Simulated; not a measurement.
# Settings and field gradients in ZrO2 with arsenic replacing Zr

Cell: a supercell of ZrO2 (fluorite type, Fm-3m) built from a structure deposited in the COD (the entry's cell lengths or inner coordinates differ somewhat from later room-temperature determinations), with all atoms left at the host's positions.

```cif
data_Zr7AsO16
_symmetry_space_group_name_H-M 'Fm-3m'
_symmetry_Int_Tables_number 225
_cell_length_a 10.1400
_cell_length_b 10.1400
_cell_length_c 10.1400
_cell_angle_alpha 90.000
_cell_angle_beta 90.000
_cell_angle_gamma 90.000
loop_
_atom_site_label
_atom_site_type_symbol
_atom_site_symmetry_multiplicity
_atom_site_Wyckoff_symbol
_atom_site_fract_x
_atom_site_fract_y
_atom_site_fract_z
As As 4 a 0.0000 0.0000 0.0000
Zr2 Zr 24 d 0.2500 0.2500 0.0000
Zr8 Zr 4 b 0.5000 0.5000 0.5000
O9 O 32 f 0.1250 0.1250 0.1250
O12 O 32 f 0.6250 0.3750 0.3750
```

One atom of each set is listed; the run and its k-mesh use a cell of 24 atoms with edges of 7.17, 7.17, 7.17 Å.

Reference run. Method: Kohn–Sham DFT, PBE, plane waves and PAW, scalar-relativistic, collinear spin, 420 eV cutoff, Γ-centred 3×3×3 k-points, Fermi–Dirac smearing 0.01 eV. Start moments as typed (μB): 1 on each As, none on the rest.

It gives V_zz (10²¹ V/m²) O9 4.84 (η 0.00), Zr2 -1.42 (η 0.21), among others. Each of these runs changes the input as listed (caps on SCF iterations aside):

A. scf.occupations.method: fermi_dirac → cold; scf.occupations.width: 0.01 → 0.3; hamiltonian.xc: pbe → pbesol; accuracy: not typed → high
B. hamiltonian.dispersion: not typed → d3bj

**Question.** Which of these changes matter for the gradients?

**Answer.** 

```csv
run,O9 V_zz (η),Zr2 V_zz (η),"largest change of a gradient tensor, all atoms",note
A,5.07 (0.00),-1.47 (0.16),0.23,converged; another functional; absolute moment 0.5 → 0.0 μB
B,4.84 (0.00),-1.42 (0.21),0.00,converged
```

Run A moves them most, on O9 (V_zz from 4.84 to 5.07); against its own size the tensor moves most on O12 among sites above 0.3 (by 0.11, V_zz from 0.88 to 0.99).

Run A changes scf.occupations, hamiltonian.xc, accuracy together, so the table can't tell their shares apart.

On the reference run: The defect repeats with the cell of 24 atoms, so it feels its images: sites between two images don't show the values beside a lone defect, and zeros or small values of η there can come from the images' arrangement. This high-symmetry form of ZrO2 is unstable when cold, to shifts of the oxygen columns, towards the tetragonal form. The symmetry of the cell holds that distortion back, wholly or in part, and it would change the field gradients, the more the larger the distortion. The defect cell has no gap above 0.1 eV on its mesh, so the values can hang on the smearing and the k-mesh. Without spin–orbit coupling (the program notes it for Zr) the gradients can shift by some per cent, and by up to a factor of two, as the program warns. The cell keeps the host's lattice, where the PBE pressure is 5 GPa. The run lost most of its start moments on As; a state with other moments may lie lower. The neighbours have not yet relaxed around the defect (largest force 0.28 eV/Å), so a real crystal will differ.

Time and hardware: 3 timed runs behind this (inputs of 24 atoms) took 56 to 67 s of wall time each, on one thread of AMD EPYC 7R43 (Zen 3). Launch command: `dft run input.yaml --threads 1 --pin off --max-ram 3072MiB --backend cpu --events-out ev --progress --plain --runs-dir out`. The machines were shared, and the program was a development build.
